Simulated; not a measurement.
BN (P6_3mc), relaxed with PBE (plane waves, PAW): a = b = 2.559 Å, c = 8.409 Å, α = β = 90.00°, γ = 120.00°.

* **gap (eV)**: 5.50
* **ΔH_f (eV/atom)**: -1.16
* **B₀ by P(V) fit (GPa)**: 371
* **K_Hill (GPa)**: 371
* **G_Hill (GPa)**: 382
* **ε∞**: 4.63
* **ε0**: 6.94
* **highest Γ mode, no LO–TO term (cm⁻¹)**: 1224
* **electron conductivity mass (mₑ)**: 0.50
* **Θ_D (K)**: 1890

**Question.** The same phase is relaxed and computed with LDA in the same code. What are the cell and these values now?

**Answer.** a = b = 2.5273 Å, c = 8.3088 Å, α = β = 90.00°, γ = 120.00°.

- gap (eV): 5.48
- ΔH_f (eV/atom): -1.52
- B₀ by P(V) fit (GPa): 402
- K_Hill (GPa): 402
- G_Hill (GPa): 404
- ε∞: 4.59
- ε0: 6.71
- highest Γ mode, no LO–TO term (cm⁻¹): 1259
- electron conductivity mass (mₑ): 0.51
- Θ_D (K): 1930

Not the usual ambient phase: BN, P6_3mc (B on 2a, B on 2b, N on 2a, N on 2b). All cells were relaxed under the symmetry of their starts (and spin orders); stability against distortions was not tested throughout.

Potentials: the later of the program's two PAW sets.

The program is a plane-wave DFT code.

Formation energies count from the lowest solids of the elements computed at the same level, not from gases.
